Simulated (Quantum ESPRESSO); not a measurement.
Field gradients of AlGaN2 from PBE PAW (JTH datasets; density from pw.x of a modified build of Quantum ESPRESSO, gradients reconstructed from it by a script). The input of pw.x:

```
&CONTROL
  calculation = 'scf'
  prefix = 'x'
  pseudo_dir = './pseudo'
  outdir = './out'
  tprnfor = .true.
/
&SYSTEM
  ibrav = 0
  nat = 4
  ntyp = 3
  ecutwfc = 50
  ecutrho = 200
  occupations = 'fixed'
  nbnd = 17
/
&ELECTRONS
  conv_thr = 1e-11
/
ATOMIC_SPECIES
Al 26.982 Al.GGA_PBE-JTH.UPF
Ga 69.723 Ga.GGA_PBE-JTH.UPF
N 14.007 N.GGA_PBE-JTH.UPF
CELL_PARAMETERS angstrom
    3.145279834583     0.000000000000     0.000000000000
   -1.572639917291     2.723892238759     0.000000000000
    0.000000000000     0.000000000000     5.096890000000
ATOMIC_POSITIONS crystal
Al     0.000000000000     0.000000000000     0.991412077051
Ga     0.666666666667     0.333333333333     0.497170000000
N      0.666666666667     0.333333333333     0.111800000000
N      0.000000000000     0.000000000000     0.628160000000
K_POINTS automatic
8 8 5 0 0 0
```
The cell was made here from a computed Materials Project entry: Al1 and its equivalents moved by 0.04 Å along (0.00, 0.00, -1.00), space group kept. The parent is AlGaN2 in P3m1; whether this form has been observed was not checked. Stability against distortions was not tested.

Vzz is the sum of three terms, each taken along its main axis: the smooth valence density, the ions (nucleus and frozen core) with the augmentation charges of all other spheres, and the all-electron minus smooth density in the atom's own sphere. The split hangs on the datasets.  Cores are frozen. Against all-electron runs on small test molecules, this scheme's |Vzz| missed by −7 % on Al, −8 % on Ga, under 1 % on N.

```csv
site,smooth valence density,ions and other spheres,own sphere,Vzz (a.u.)
Al (atom 1),-0.061,0.058,___,___
Ga (atom 2),0.028,-0.028,___,___
N1 (atom 3),0.018,0.074,___,___
N2 (atom 4),-0.029,-0.051,___,___
```

Question: What belongs in the gaps?

Answer: 
- Al (atom 1), own sphere: -0.062
- Al (atom 1), Vzz (a.u.): -0.065
- Ga (atom 2), own sphere: 0.068
- Ga (atom 2), Vzz (a.u.): 0.068
- N1 (atom 3), own sphere: 0.115
- N1 (atom 3), Vzz (a.u.): 0.208
- N2 (atom 4), own sphere: -0.105
- N2 (atom 4), Vzz (a.u.): -0.185
